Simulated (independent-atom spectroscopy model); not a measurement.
# Zn₃PBr₃: X-ray fluorescence

Material: Zn₃PBr₃, density 4.231 g/cm³ (from a DFT-relaxed cell). Calculated with the Sherman equation for a thick sample under monochromatic light: primary fluorescence only, ideal detector. Only a fixed set of main lines is modelled (Kα, Kβ; from Sc Lℓ, Lη, Lα, Lβ1-4,6,15, Lγ1-3; from Gd Mα and Mβ, which are rough), and Siegbahn partners within 80 eV are merged at their weighted mean. Lines under 1 keV or 0.3 % are left out.

Conditions: 30 keV photons, incidence 90°, take-off 30° from the surface.

```
energy (keV)  assignment  relative intensity  depth (μm)
       8.631    Zn Kα1,2                56.8          17
       9.572    Zn Kβ1,3                10.0          22
      11.908    Br Kα1,2               100.0          14
      13.290    Br Kβ1,3                19.9          18
      13.469      Br Kβ2                 1.5          18
```

The depth is the 1/e sampling depth of each line in this geometry.

No peak is listed for P: its lines are not excited, lie outside the range or fall under the cut.
